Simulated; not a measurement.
Input:

Input:
```yaml
crystal:
  lattice:
    - [4.01245, 0.0, 0.0]
    - [0.0, 4.01245, 0.0]
    - [0.0, 0.0, 4.01245]
  atoms:
    - { symbol: Sc, position: [0.0, 0.0, 0.0] }
    - { symbol: F, position: [0.5, 0.0, 0.0] }
    - { symbol: F, position: [0.0, 0.5, 0.0] }
    - { symbol: F, position: [0.0, 0.0, 0.5] }
kpoints:
  mp_grid: { grid: [6, 6, 6] }
hamiltonian:
  xc: r2scan
  pseudopotentials: { kind: paw }
scf:
  occupations: { method: gaussian, width: 0.05 }
relax:
  f_tol: 0.02
  max_steps: 150
  cell: {}
output: { eigenvalues: true }
```

Output (shortened):

```
Pseudopotential: Sc, paw, valence charge 11
Pseudopotential: F, paw, valence charge 7
Functional definition: r2SCAN
Crystal: 4 atoms, lattice volume = 64.599 Å³
Basis set: ecut = 500 eV, 1647 PW (Γ), exchange–correlation on 120×120×120 points (64 copies of the dense FFT grid, shifted against one another)
Bands: 20, of which v1, the nominal top of the filled ones, is band 16 counted from 1 (15 counted from 0)
Symmetry: 48 space group operations
Space group: Pm-3m (ITA 221), of the structure as read, at distance tolerance 4.0e-5 Å
k-points: 20 of 216
SCF iter   1: F=—  HF=-4578.158365 eV  |F-HF|=—  |Δ(HF+E_count)|=         —  Δρ=1.30e-2  dr2=1.09e-1  dr2_τ=1.21e-1  ethr=1.77e-3  ⟨swp⟩=5.7  Hψ=1730  notcnv=0
preconditioner: auto → Resta (q_TF=auto, 2.427 Å⁻¹)
SCF iter   2: F=—  HF=-4578.199206 eV  |F-HF|=—  |Δ(HF+E_count)|=   4.08e-2  Δρ=5.29e-3  dr2=6.05e-3  dr2_τ=2.66e-3  ethr=3.42e-4  ⟨swp⟩=2.1  Hψ=868  notcnv=0
SCF iter   3: F=—  HF=-4578.198506 eV  |F-HF|=—  |Δ(HF+E_count)|=   7.00e-4  Δρ=2.05e-3  dr2=1.44e-3  dr2_τ=2.37e-4  ethr=1.89e-5  ⟨swp⟩=3.0  Hψ=757  notcnv=0
SCF iter   4: F=—  HF=-4578.198311 eV  |F-HF|=—  |Δ(HF+E_count)|=   1.96e-4  Δρ=3.37e-4  dr2=3.00e-5  dr2_τ=1.03e-5  ethr=4.52e-6  ⟨swp⟩=2.6  Hψ=619  notcnv=0
SCF iter   5: F=—  HF=-4578.198330 eV  |F-HF|=—  |Δ(HF+E_count)|=   1.92e-5  Δρ=3.87e-5  dr2=8.10e-7  dr2_τ=1.36e-7  ethr=9.37e-8  ⟨swp⟩=2.0  Hψ=629  notcnv=0
SCF iter   6: F=-4578.198332 eV  HF=-4578.198332 eV  |F-HF|=1.79e-7  |Δ(HF+E_count)|=   2.13e-6  Δρ=8.84e-6  dr2=5.67e-8  dr2_τ=4.16e-9  ethr=3.13e-10  ⟨swp⟩=5.7  Hψ=1813  notcnv=0
SCF 1 converged in 6 iterations: F = -4578.198332 eV  dr2 = 5.67e-8
relax step   1: F+E_penalty+E_count = -4578.19833199 eV  Δ(F+E_penalty+E_count) = +0.000e0 eV  max|allowed force component| = 0.0 eV/Å  Δτ_max = 0.0000 Å  P = +1.353 GPa  Ω = 64.599 Å³  (6 SCF iters, dr2 threshold 1.00e-7 eV, accepted)
Crystal: 4 atoms, lattice volume = 65.188 Å³
iter 1 solved again at ethr=2.20e-6 eV; its pass at ethr=3.10e-3 eV (dr2=7.05e-4 eV) is discarded
SCF iter   1: F=—  HF=-4578.198636 eV  |F-HF|=—  |Δ(HF+E_count)|=         —  Δρ=6.97e-4  dr2=5.88e-4  dr2_τ=2.42e-3  ethr=2.20e-6  ⟨swp⟩=2.0  Hψ=2305  notcnv=0
preconditioner: auto → Resta (q_TF=auto, 2.423 Å⁻¹)
SCF iter   2: F=—  HF=-4578.201183 eV  |F-HF|=—  |Δ(HF+E_count)|=   2.55e-3  Δρ=3.94e-4  dr2=1.67e-4  dr2_τ=5.14e-6  ethr=1.84e-6  ⟨swp⟩=2.0  Hψ=702  notcnv=0
SCF iter   3: F=—  HF=-4578.201148 eV  |F-HF|=—  |Δ(HF+E_count)|=   3.46e-5  Δρ=2.71e-4  dr2=3.44e-5  dr2_τ=3.44e-6  ethr=5.23e-7  ⟨swp⟩=2.0  Hψ=639  notcnv=0
SCF iter   4: F=—  HF=-4578.201146 eV  |F-HF|=—  |Δ(HF+E_count)|=   2.27e-6  Δρ=5.81e-5  dr2=4.09e-6  dr2_τ=2.62e-7  ethr=1.07e-7  ⟨swp⟩=2.3  Hψ=604  notcnv=0
SCF iter   5: F=-4578.201152 eV  HF=-4578.201151 eV  |F-HF|=8.03e-7  |Δ(HF+E_count)|=   4.75e-6  Δρ=1.46e-5  dr2=2.04e-7  dr2_τ=7.73e-9  ethr=1.25e-9  ⟨swp⟩=2.4  Hψ=1579  notcnv=0
SCF 2 converged in 5 iterations: F = -4578.201152 eV  dr2 = 2.04e-7
relax step   2: F+E_penalty+E_count = -4578.20115162 eV  Δ(F+E_penalty+E_count) = -2.820e-3 eV  max|allowed force component| = 0.0 eV/Å  Δτ_max = 0.0000 Å  P = +0.431 GPa  Ω = 65.188 Å³  energy of the carried Pulay correction = -4.446e-4 eV  (5 SCF iters, dr2 …
Crystal: 4 atoms, lattice volume = 65.466 Å³
iter 1 solved again at ethr=4.97e-7 eV; its pass at ethr=3.10e-3 eV (dr2=1.59e-4 eV) is discarded
SCF iter   1: F=—  HF=-4578.200779 eV  |F-HF|=—  |Δ(HF+E_count)|=         —  Δρ=3.24e-4  dr2=1.33e-4  dr2_τ=5.31e-4  ethr=4.97e-7  ⟨swp⟩=2.1  Hψ=2303  notcnv=0
preconditioner: auto → Resta (q_TF=auto, 2.421 Å⁻¹)
SCF iter   2: F=—  HF=-4578.201332 eV  |F-HF|=—  |Δ(HF+E_count)|=   5.53e-4  Δρ=1.81e-4  dr2=3.82e-5  dr2_τ=1.08e-6  ethr=4.15e-7  ⟨swp⟩=2.0  Hψ=644  notcnv=0
SCF iter   3: F=—  HF=-4578.201327 eV  |F-HF|=—  |Δ(HF+E_count)|=   4.99e-6  Δρ=1.24e-4  dr2=7.61e-6  dr2_τ=7.24e-7  ethr=1.19e-7  ⟨swp⟩=3.0  Hψ=648  notcnv=0
SCF iter   4: F=—  HF=-4578.201327 eV  |F-HF|=—  |Δ(HF+E_count)|=   2.68e-7  Δρ=2.82e-5  dr2=1.00e-6  dr2_τ=6.28e-8  ethr=2.38e-8  ⟨swp⟩=2.4  Hψ=629  notcnv=0
SCF iter   5: F=-4578.201328 eV  HF=-4578.201328 eV  |F-HF|=2.13e-7  |Δ(HF+E_count)|=   1.41e-6  Δρ=7.24e-6  dr2=4.81e-8  dr2_τ=1.80e-9  ethr=1.25e-9  ⟨swp⟩=5.0  Hψ=1607  notcnv=0
SCF 3 converged in 5 iterations: F = -4578.201328 eV  dr2 = 4.81e-8
relax step   3: F+E_penalty+E_count = -4578.20132844 eV  Δ(F+E_penalty+E_count) = -1.768e-4 eV  max|allowed force component| = 0.0 eV/Å  Δτ_max = 0.0000 Å  P = +0.011 GPa  Ω = 65.466 Å³  energy of the carried Pulay correction = -6.528e-4 eV  (5 SCF iters, dr2 …
Crystal: 4 atoms, lattice volume = 65.466 Å³
iter 1 solved again at ethr=1.85e-7 eV; its pass at ethr=3.10e-3 eV (dr2=5.92e-5 eV) is discarded
SCF iter   1: F=—  HF=-4578.201904 eV  |F-HF|=—  |Δ(HF+E_count)|=         —  Δρ=5.06e-5  dr2=2.14e-7  dr2_τ=6.32e-7  ethr=1.85e-7  ⟨swp⟩=3.0  Hψ=2664  notcnv=0
preconditioner: auto → Resta (q_TF=auto, 2.421 Å⁻¹)
SCF iter   2: F=—  HF=-4578.201905 eV  |F-HF|=—  |Δ(HF+E_count)|=   1.08e-6  Δρ=2.58e-5  dr2=7.07e-8  dr2_τ=7.48e-8  ethr=6.68e-10  ⟨swp⟩=2.4  Hψ=650  notcnv=0
SCF iter   3: F=—  HF=-4578.201906 eV  |F-HF|=—  |Δ(HF+E_count)|=   1.84e-7  Δρ=7.52e-6  dr2=2.08e-8  dr2_τ=4.01e-9  ethr=2.21e-10  ⟨swp⟩=2.0  Hψ=612  notcnv=0
SCF iter   4: F=—  HF=-4578.201906 eV  |F-HF|=—  |Δ(HF+E_count)|=   1.28e-8  Δρ=1.12e-6  dr2=1.62e-9  dr2_τ=4.41e-11  ethr=6.51e-11  ⟨swp⟩=2.1  Hψ=586  notcnv=0
SCF iter   5: F=—  HF=-4578.201906 eV  |F-HF|=—  |Δ(HF+E_count)|=   8.80e-9  Δρ=4.61e-7  dr2=1.49e-10  dr2_τ=1.42e-11  ethr=5.07e-12  ⟨swp⟩=2.1  Hψ=595  notcnv=0
SCF iter   6: F=-4578.201906 eV  HF=-4578.201906 eV  |F-HF|=1.82e-12  |Δ(HF+E_count)|=  4.78e-10  Δρ=4.85e-8  dr2=1.03e-12  dr2_τ=3.06e-13  ethr=1.00e-12  ⟨swp⟩=4.0  Hψ=1306  notcnv=0
SCF 4 converged in 6 iterations: F = -4578.201906 eV  dr2 = 1.03e-12
relax step   4: F+E_penalty+E_count = -4578.20190554 eV  Δ(F+E_penalty+E_count) = -5.771e-4 eV  max|allowed force component| = 0.0 eV/Å  Δτ_max = 0.0000 Å  P = +0.004 GPa  Ω = 65.466 Å³  stress off target by 4.20e-3 GPa  SCF on the basis re-selected at this …
basis re-selected at this cell: Δ(F+E_penalty+E_count) = -5.771e-4 eV, ΔP = -0.007 GPa vs the last step
the relaxation is at rest under the 48 symmetry operations that the run kept from its start: a minimum is not shown …
SCF converged after 6 iterations
Free energy (F): -4578.201906 eV
Harris-Foulkes:  -4578.201906 eV  (|F-HF|=1.82e-12)
Internal energy: -4578.201906 eV  (E = F + TS)
E sigma→0 (E₀):  -4578.201906 eV
Fermi energy:    2.586293 eV
--- Per-component energies (eV) ---
  E_band       = -425.398792
  E_kinetic    = 886.577524
  E_local      = -3385.767551  (includes V_loc(G=0)·N_el)
  E_nonlocal   = 293.668580
  E_hartree    = 1282.096607
  E_xc         = -339.746406
  E_vxc        = -493.388714  (∫ρ·V_xc dr)
  E_paw        = -1571.196176  (= ΣΔE_a)
  E_vpaw       = -326.303296  (= ΣTr[D̂ρ^β])
  E_aug_tail   = 0.003330  (compensation charges beyond the density's cutoff)
  E_vtau       = 35.618090  (kinetic-family band-sum trace: ∫τ·v_τ [+ j·A + Jᵃ·Aᵃ] dr)
  E_ewald      = -1743.505147
  E_core_change = -0.332666  (= ΣΔE_core)
  E_smearing   =  0.000000  (= −TS)
  E_closure    = 0.000000  (closes the sum)
  Σ components = -4578.201906   (vs F -4578.201906, Δ=0.00e0)
  [band-id]    e_kinetic+e_local+e_nonlocal+2·e_hartree+e_vxc+e_vpaw+e_augmentation_tail+e_vtau = -425.398822   (vs E_band -425.398792, Δ=-2.97e-5)
--- Forces (eV/Å), atoms counted from 1 ---
  atom   1  Sc     0.00000000     0.00000000     0.00000000
  atom   2  F      0.00000000     0.00000000     0.00000000
  atom   3  F      0.00000000     0.00000000     0.00000000
  atom   4  F      0.00000000     0.00000000     0.00000000
  max |Σ_I F_I| component: 0.0 eV/Å
--- Stress (GPa, compression-positive) ---
        0.004204       0.000000       0.000000
        0.000000       0.004204       0.000000
        0.000000       0.000000       0.004204
  P = ⅓ Tr σ = 0.0042 GPa (0.042 kbar)
--- Band table (eV; the first three rows and the last of 20) ---
  k-point 0: bands = ["-48.5780", "-26.2355", "-26.2355", "-26.2355", "-22.0641", "-21.8165", "-21.8165", "-2.6057", "-2.6057", "-2.6057", "-1.4749", "-1.4749", "-1.4749", "-1.4247", "-1.4247", "-1.4247", "6.0777", "6.0777", "6.0777", "7.6936"]
  k-point 1: bands = ["-48.5769", "-26.3682", "-26.2345", "-26.2345", "-22.0098", "-21.8154", "-21.6367", "-2.8742", "-2.5733", "-2.5733", "-1.6875", "-1.5799", "-1.5799", "-1.5034", "-1.4389", "-1.4389", "6.0869", "6.2872", "6.2872", "7.7221"]
  k-point 2: bands = ["-48.5746", "-26.6038", "-26.2325", "-26.2325", "-21.9821", "-21.8132", "-21.2178", "-3.5305", "-2.4805", "-2.4805", "-1.9944", "-1.8372", "-1.8372", "-1.5597", "-1.4373", "-1.4373", "6.1055", "6.7060", "6.7060", "7.7346"]
  k-point 19: bands = ["-48.5645", "-26.7000", "-26.7000", "-26.7000", "-20.9993", "-20.9993", "-20.9993", "-3.9196", "-3.8270", "-3.8270", "-3.0680", "-3.0680", "-3.0680", "-0.9052", "-0.9052", "-0.9052", "7.6023", "7.6023", "7.6023", "10.5012"]
--- Relaxed structure (3 steps of the walk, 3 accepted, 1 SCFs on fresh bases) ---
  F+E_penalty+E_count = -4578.20190554 eV   max|allowed force component| = 0.0 eV/Å   (the final SCF, on the basis selected at the relaxed cell)
  cell:  # Å, volume = 65.4660 Å³
    - [4.030310448364501, 0.0, 0.0]
    - [0.0, 4.030310448364501, 0.0]
    - [0.0, 0.0, 4.030310448364501]
  atoms:
    - { symbol: Sc, position: [0.0, 7.324043639881167e-40, 0.0] }
    - { symbol: F, position: [0.49999999999999994, 0.0, 2.4413478780634e-40] }
    - { symbol: F, position: [0.0, 0.49999999999999994, 2.4413478416867377e-40] }
    - { symbol: F, position: [0.0, 0.0, 0.49999999999999994] }
```

Cost: roughly 16 core-seconds on shared cores.

The workflow started from an entry of the Crystallography Open Database (COD, 300 K), which files this formula under 4 space groups. Its standing as an ambient phase is unchecked. Symmetry was held in the r²SCAN relaxation; whether a distortion lowers the energy is not shown. No spin polarisation was allowed.

Potentials: the later of the program's two PAW sets.

The program is a plane-wave DFT code.
